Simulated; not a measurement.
YSi2 (space group I4_1/amd)

```
YSi2
1.0
    2.81857    -2.81879     0.00000
    2.81857     2.81879     0.00000
   -2.81029     0.00000     7.23789
Y Si
2 4
Cartesian
  0.71085  -0.70389   5.42842
  2.11600   0.70389   1.80947
  0.70843   2.11446   4.23530
  2.11842  -2.11446   3.00259
  0.71327   2.11446   6.62154
  2.11358  -2.11446   0.61635
```

Equation-of-state scan: isotropic scaling of the cell above, V₀ being its volume. The atoms relax within the cell's symmetry.

These are r2SCAN (plane waves to 500 eV, PAW, scalar-relativistic) values and carry that method's errors. k mesh 12×12×7 (Γ-centred), Fermi-Dirac smearing 0.05 eV. The energy includes the smearing's −TS. Stress and pressure are positive under compression. With the shape held, the modulus is that of even scaling; a crystal free to change shape is softer. The relaxation of YSi2 began in C2/c and ended in this group. This structure of YSi2 comes from the Materials Project and wasn't matched to a measured cell, so whether it has been observed is unchecked; the measured ambient cells at hand have space group No. 191. YSi2 is run without spin polarisation. YSi2 was relaxed with its symmetry unable to fall. ΔE is measured from the relaxed starting cell. The last digit holds for this mesh only.

```
V (Å³/atom)  ΔE (meV/atom)
-----------  -------------
18.018                22.1
18.248                13.8
18.478                 7.6
18.708            withheld
18.938                 0.8
19.168                 0.0
19.398                 0.8
19.628                 3.0
19.858                 6.7
20.088                11.6
20.318                17.7
```

Q: Fit a third-order Birch-Murnaghan form (E₀, V₀, B₀, B₀′ free) to the given rows and predict ΔE at V = 18.708.

A: Least squares on the 10 given rows: ΔE = E₀ + (9V₀B₀/16)·y²·[2 + (B₀′ − 4)y], y = (V₀/V)^(2/3) − 1, with V₀ = 19.167 Å³/atom, B₀ = 91.55 GPa (160.2 GPa = 1 eV/Å³; the term in eV is multiplied by 1000), B₀′ = 4.63, E₀ = 0.01 meV/atom; root-mean-square residual 0.02 meV/atom. At 18.708 the fit gives 3.3 meV/atom; the calculation gives 3.3 meV/atom, the same to the digits shown. For the pressure the fit gives 2.3 GPa against the computed 2.4 GPa.

(Under strain, the slope of the energy per volume gives the stress and its curvature an elastic modulus.)
